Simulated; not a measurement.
MgTe (NiAs type, P6_3/mmc) at seven volumes, the unnamed program at the PBE level (PAW), shape and atoms relaxed at each. One row is withheld.

| V (Å³/atom) | P (GPa) |
|---|---|
| 24.287 | 5.32 |
| 25.088 | 3.26 |
| 25.888 | 1.50 |
| 26.689 | 0.00 |
| 27.490 | -1.28 |
| 28.290 | ? |
| 29.091 | -3.32 |

Fit the shown pressures and predict the withheld one.

P = (3/2)B₀(x^(7/2) − x^(5/2))[1 + (3/4)(B′ − 4)(x − 1)] with x = (V₀/V)^(2/3). Least squares on the six rows gives V₀ = 26.690 Å³/atom, B₀ = 46.2 GPa, B′ = 4.22. At V = 28.290, x = 0.9619 and P = -2.38 GPa. The run itself gave -2.38 GPa.

A made-up cell: these elements were put on the sites of a structure type; the Crystallography Open Database copy checked does not list it. COD files the formula under space group No. 186, so this cell is another polymorph or a model. Whether it is the stable phase at ambient conditions was not checked. The PBE relaxation kept the symmetry of its start; whether a distortion lowers the energy is not shown. Scalar-relativistic: spin–orbit coupling is off unless named, which matters more the heavier the elements.

Potentials: the later of the program's two PAW sets.
